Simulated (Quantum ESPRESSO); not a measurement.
Simulation results for Si₄Ge₃P (made-up cell)

Computed with Quantum ESPRESSO 7.5. Calculation on a made-up crystal cell, not a measurement: periodic Kohn-Sham density functional theory in plane waves with PseudoDojo standard norm-conserving scalar-relativistic pseudopotentials, each functional with its own files (v0.5 for PBE, v0.4.1 for LDA and PBEsol), no spin polarisation, no spin-orbit coupling, atoms not relaxed, stress positive in tension, energies less a fixed whole-eV offset for each atom's element; levels are Kohn-Sham levels at fractions of this cell's reciprocal vectors, counted from the reference band (half the neutral cell's valence electrons, rounded up) at Gamma; error bars cover cutoff and k-mesh only, not smearing or the files; added strain carries the atoms with the cell, and shear is the tensor component; each bar is the largest change over components, and at least 0.002 eV, 0.002 eV per angstrom or 0.02 GPa; energies are for the whole cell, and the offsets were chosen from early runs and are not element reference energies.

Settings shared by all entries: lattice type zincblende/diamond; functional pbe; cutoff 1061 eV; fermi dirac smearing 0.1 eV; scf tolerance 1e-07 eV; electrons removed 0; k mesh 6 x 6 x 6, shifted by half a step.

```yaml
- entry: 1
  formula: Si4Ge3P
  kind: "made-up cell"
  structure:
    cell_angstrom:
      - [5.6166, -0.03, 0.043]
      - [-0.03, 5.6787, -0.0085]
      - [0.043, -0.0085, 5.6307]
    atoms_fractional:
      - [Ge, 0.00709, 0.00232, -0.03656]
      - [Si, 0.01593, 0.4821, 0.48358]
      - [Si, 0.51298, 0.00728, 0.50211]
      - [Si, 0.48968, 0.50007, -0.0192]
      - [P, 0.23957, 0.25838, 0.27673]
      - [Si, 0.24137, 0.73428, 0.74258]
      - [Ge, 0.74267, 0.25078, 0.72257]
      - [Ge, 0.73808, 0.74308, 0.24226]
  given:
    atom_site: [1, 2, 3, 4, 5, 6, 7, 8]
    "atom_energy_offset [eV]": [-2430, -115, -115, -115, -189, -115, -2430, -2430]
  results:
    "free_energy_less_offsets [eV]": -0.3322
    "smearing_term_minus_ts [eV]": -0.08651
    scf_iterations: 10
    "pressure [GPa]": -1.69
    "stress_xx [GPa]": 1.734
    "stress_yy [GPa]": 1.895
    "stress_zz [GPa]": 1.443
    "stress_yz [GPa]": -3.675
    "stress_xz [GPa]": 0.3411
    "stress_xy [GPa]": 1.121
    force_site: [1, 2, 3, 4, 5, 6, 7, 8]
    "force_x [eV/angstrom]": [-0.6091, -1.343, -1.826, -0.1842, 1.768, 0.8438, 0.6229, 0.7271]
    "force_y [eV/angstrom]": [-0.08344, 1.879, -1.431, -0.2007, -1.367, 0.2476, 0.8712, 0.08489]
    "force_z [eV/angstrom]": [1.245, 0.7731, -0.6482, 0.7001, -1.936, -0.8634, 1.066, -0.3362]
    "fermi_level [eV]": 0.7194
    reference_band: 32
    level_k_point: [Gamma, "(1/2,1/2,1/2)", "(0.15,0,0)", "(0,0.15,0)", "(0,0,0.15)"]
    "next_band_up [eV]": [0.3181, 0.41, 0.5677, 0.5519, 0.5886]
    "error_bar_energy [eV]": 0.005891
    "error_bar_stress [GPa]": 0.03178
    "error_bar_force [eV/angstrom]": 0.007905
    "error_bar_next_band_up [eV]": 0.002
    "error_bar_fermi_level [eV]": 0.002527
    error_bars_from: "tighter rerun of a related cell"
- entry: 2
  formula: Si4Ge3P
  kind: "made-up cell"
  structure:
    cell_angstrom:
      - [5.6166, -0.03, 0.043]
      - [-0.03, 5.6787, -0.0085]
      - [0.043, -0.0085, 5.6307]
    atoms_fractional:
      - [Si, 0.00709, 0.00232, -0.03656]
      - [Ge, 0.01593, 0.4821, 0.48358]
      - [Si, 0.51298, 0.00728, 0.50211]
      - [Si, 0.48968, 0.50007, -0.0192]
      - [P, 0.23957, 0.25838, 0.27673]
      - [Si, 0.24137, 0.73428, 0.74258]
      - [Ge, 0.74267, 0.25078, 0.72257]
      - [Ge, 0.73808, 0.74308, 0.24226]
  given:
    atom_site: [1, 2, 3, 4, 5, 6, 7, 8]
    "atom_energy_offset [eV]": [-115, -2430, -115, -115, -189, -115, -2430, -2430]
  results:
    "free_energy_less_offsets [eV]": 0.08325
    "smearing_term_minus_ts [eV]": -0.08733
    scf_iterations: 10
    "pressure [GPa]": -1.122
    "stress_xx [GPa]": 1.007
    "stress_yy [GPa]": 1.347
    "stress_zz [GPa]": 1.01
    "stress_yz [GPa]": -4.137
    "stress_xz [GPa]": 0.9357
    "stress_xy [GPa]": 1.345
    force_site: [1, 2, 3, 4, 5, 6, 7, 8]
    "force_x [eV/angstrom]": [-0.5736, -1.801, -1.827, -0.1946, 2.354, 0.7781, 0.573, 0.6902]
    "force_y [eV/angstrom]": [-0.1989, 2.424, -1.45, -0.2339, -2.335, 0.9535, 0.3091, 0.5306]
    "force_z [eV/angstrom]": [1.14, 1.052, -0.6738, 0.6865, -2.885, -0.2376, 1.649, -0.7311]
    "fermi_level [eV]": 0.6706
    reference_band: 32
    level_k_point: [Gamma, "(1/2,1/2,1/2)", "(0.15,0,0)", "(0,0.15,0)", "(0,0,0.15)"]
    "next_band_up [eV]": [0.2094, 0.3509, 0.5145, 0.5324, 0.4794]
    "error_bar_energy [eV]": 0.005891
    "error_bar_stress [GPa]": 0.03178
    "error_bar_force [eV/angstrom]": 0.007905
    "error_bar_next_band_up [eV]": 0.002
    "error_bar_fermi_level [eV]": 0.002527
    error_bars_from: "tighter rerun of this cell"
- entry: 3
  formula: Si4Ge3P
  kind: "made-up cell"
  structure:
    cell_angstrom:
      - [5.6166, -0.03, 0.043]
      - [-0.03, 5.6787, -0.0085]
      - [0.043, -0.0085, 5.6307]
    atoms_fractional:
      - [Si, 0.00709, 0.00232, -0.03656]
      - [Si, 0.01593, 0.4821, 0.48358]
      - [Ge, 0.51298, 0.00728, 0.50211]
      - [Si, 0.48968, 0.50007, -0.0192]
      - [P, 0.23957, 0.25838, 0.27673]
      - [Si, 0.24137, 0.73428, 0.74258]
      - [Ge, 0.74267, 0.25078, 0.72257]
      - [Ge, 0.73808, 0.74308, 0.24226]
  given:
    atom_site: [1, 2, 3, 4, 5, 6, 7, 8]
    "atom_energy_offset [eV]": [-115, -115, -2430, -115, -189, -115, -2430, -2430]
  results:
    "stress_xy [GPa]": null
    "stress_yz [GPa]": null
    "stress_xz [GPa]": null
    "stress_xx [GPa]": null
```

Questions
1. Si₄Ge₃P (made-up cell) (entry 3): stress xy?
2. What stress yz does the calculation give for Si₄Ge₃P (made-up cell) (entry 3)?
3. Give the missing stress xz for Si₄Ge₃P (made-up cell) (entry 3).
4. Give the missing stress xx for Si₄Ge₃P (made-up cell) (entry 3).
5. Give the table of forces values for Si₄Ge₃P (made-up cell) (entry 3).

Answers
1. 0.8555 GPa
2. -3.862 GPa
3. 0.07631 GPa
4. 1.402 GPa
5. 
Forces:
```
site  x (eV/Å)  y (eV/Å)  z (eV/Å)
   1   -0.6005   -0.1814     1.143
   2    -1.352     1.884    0.7442
   3     -1.93    -1.702    -0.703
   4   -0.2067   -0.1946    0.6897
   5     1.241    -1.229    -2.462
   6    0.2919    0.3867   -0.3467
   7     1.369     1.069     1.774
   8     1.187   -0.0325   -0.8392
```

Further results for Si₄Ge₃P (made-up cell) (entry 3):

| Property | Result |
| --- | --- |
| free energy less offsets | -0.1379 eV |
| smearing term minus ts | -0.08632 eV |
| scf iterations | 10 |
| pressure | -1.373 GPa |
| stress yy | 1.433 GPa |
| stress zz | 1.284 GPa |
| fermi level | 0.6878 eV |
| reference band | 32 |
| error bar energy | 0.005891 eV |
| error bar stress | 0.03178 GPa |
| error bar force | 0.007905 eV/Å |
| error bar next band up | 0.002 eV |
| error bar fermi level | 0.002527 eV |
| error bars from | tighter rerun of a related cell |

Levels:
```
level k point  next band up (eV)
        Gamma                0.2
(1/2,1/2,1/2)             0.3056
   (0.15,0,0)             0.5493
   (0,0.15,0)             0.5222
   (0,0,0.15)             0.5413
```
